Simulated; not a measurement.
**Energy ranking of Cu₂Ge₃Mo structures**

These are results of DFT PBE, scalar-relativistic, plane waves, PAW, not measurements. Settings: cutoff 420 eV, Γ-centred meshes spaced at most about 0.3 Å⁻¹, and about 0.25 Å⁻¹ or finer for metals (2π included), Gaussian smearing. Spin is collinear in cells that carry moments; the others ran without spin or lost their moments.

Energies over the elements count from the elements' standard structures at the same level, with no fitted energy shifts.

All energies are static (0 K, no zero-point motion). The comparison covers the computed candidates alone. Another magnetic order may lie lower.

Invented guesses were relaxed alike, and ends that match in structure, energy and magnetic state were merged. ΔE counts from the first row. Coordination counts Ge atoms around Cu and Mo (those within 1.25 times the shortest such distance or 1.15 times the sum of covalent radii; a plus sign parts nearer from farther groups; the shortest distance is added where it is long for a bond). The ends were matched against large subsets of the Crystallography Open Database and the Materials Project, so a missing match doesn't prove that a structure is unreported.

```tsv
#	reached from	type and space group	atoms	Å³/atom	coordination	ΔE (meV/atom)	gap on mesh (eV)	moments	in databases
1	Ti2CuSb3 type (P-4m2)	P-4m2 (No. 115)	6	15.4	Cu 7, Mo 4+4	0	0.00	none	no match
2	ErGa2Cu3 type (Cmmm)	Cmmm (No. 65)	6	16.0	Cu 2+4, Mo 6+4	295	0.00	parallel, 1.0 μB	no match
3	HoCo3Cu2 type (P6/mmm)	P6/mmm (No. 191)	6	16.9	Cu 6, Mo 12 from 3.4 Å	504	0.00	parallel, 2.8 μB	no match
```

The lowest: Space group P-4m2 (No. 115), tetragonal, a = 3.665 Å, c = 6.892 Å. Cu has 5 Ge at 2.51–2.60 Å, 2 Ge at 2.78 Å and 2 Mo at 2.78 Å; Ge on a site of symmetry 2mm has 5 Cu at 2.51–2.60 Å, 2 Ge at 2.93 Å and 2 Mo at 2.93 Å; Ge on a site of symmetry -4m2 has 4 Mo at 2.59 Å, 4 Cu at 2.78 Å and 4 Ge at 2.93 Å; Mo has 4 Ge at 2.59 Å, 4 Cu at 2.78 Å and 4 Ge at 2.93 Å. Its energy over the elements is +0.16 eV/atom. It can't be a ground state, since the elements alone are lower. An observed structure of this formula, if there is one, may be missing.

Space group P-4m2 (No. 115). a = 3.665 Å, b = 3.665 Å, c = 6.892 Å, α = 90.00°, β = 90.00°, γ = 90.00°
| atom | site | symmetry | x | y | z |
| --- | --- | --- | --- | --- | --- |
| Cu | 2g | 2mm. | 0.0000 | 0.5000 | 0.6962 |
| Ge | 2g | 2mm. | 0.0000 | 0.5000 | 0.3318 |
| Ge | 1b | -4m2 | 0.5000 | 0.5000 | 0.0000 |
| Mo | 1a | -4m2 | 0.0000 | 0.0000 | 0.0000 |

The second: Space group Cmmm (No. 65), orthorhombic, a = 4.825 Å, b = 8.400 Å, c = 4.737 Å. Cu has 2 Cu at 2.41 Å, 2 Ge at 2.42 Å and 4 Ge at 2.73 Å; around Ge on a site of symmetry m2m lie 5 Ge at 2.72–2.94 Å, 3 Mo at 2.73–2.83 Å and 4 Cu at 2.73 Å; around Ge on a site of symmetry mmm lie 4 Cu at 2.42 Å and 4 Ge at 2.79 Å; Mo has 6 Ge at 2.73–2.83 Å, 4 Ge at 3.38 Å and 8 Cu at 3.39 Å. Counting Ge atoms around Cu and Mo, the first has Cu 7, Mo 4+4 and the second has Cu 2+4, Mo 6+4. Cells relaxed within their symmetry can be saddle points.

```
CELL_PARAMETERS angstrom
2.41239 -4.20014 0.00000
2.41239 4.20014 0.00000
0.00000 0.00000 4.73654
ATOMIC_POSITIONS crystal
Cu 0.00000 0.50000 0.50000
Cu 0.50000 0.00000 0.50000
Ge 0.17524 0.82476 0.00000
Ge 0.82476 0.17524 0.00000
Ge 0.00000 0.00000 0.50000
Mo 0.50000 0.50000 0.00000
```

Some candidate types were left out of the draw beforehand, so a known form may be missing.
